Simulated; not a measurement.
Property card for BaCuSb

BaCuSb:
```
CELL_PARAMETERS angstrom
      4.62325     0.00000     0.00000
     -2.31163     4.00385     0.00000
      0.00000     0.00000     9.59128
ATOMIC_POSITIONS crystal
  Ba 0.00000 0.00000 0.50000
  Ba 0.00000 0.00000 0.00000
  Cu 0.66667 0.33333 0.75000
  Cu 0.33333 0.66667 0.25000
  Sb 0.33333 0.66667 0.75000
  Sb 0.66667 0.33333 0.25000
```

Space group P6_3/mmc (No. 194); conventional cell a = b = 4.6233 Å, c = 9.5913 Å, α = β = 90.00°, γ = 120.00°.

Method: plane-wave PAW PBE. The cell and atoms are relaxed at this level. Other levels are named where they apply.

Cell and energy:

```
Property                                                      Result
-----------------------------------------------------  -------------
Volume per atom                                             29.59 Å³
Density                                                   6.04 g/cm³
Formation energy from the elements (no fitted shifts)  -717 meV/atom
```

Electronic structure:

```
Property                                                                    Result
------------------------------------  --------------------------------------------
Electronic character                                             metallic (no gap)
Density of states at the Fermi level  0.07 states/eV per atom (mean over ±0.08 eV)
```

The workflow started from a Materials Project entry (that database holds measured and hypothetical structures alike); the Crystallography Open Database copy checked does not list it. With Cu and Sb taken as one species the cell has the higher symmetry P6/mmm, so it may be an ordered model of a mixed-site phase. Whether it is the stable phase at ambient conditions was not checked. The cell was relaxed with PBE under the symmetry of its start; its stability against distortions is not shown here. No spin polarisation was allowed. The references are the lowest solids computed at this level, not always the standard phases. Spin–orbit coupling is left out wherever it is not named.

Potentials: the later of the program's two PAW sets.
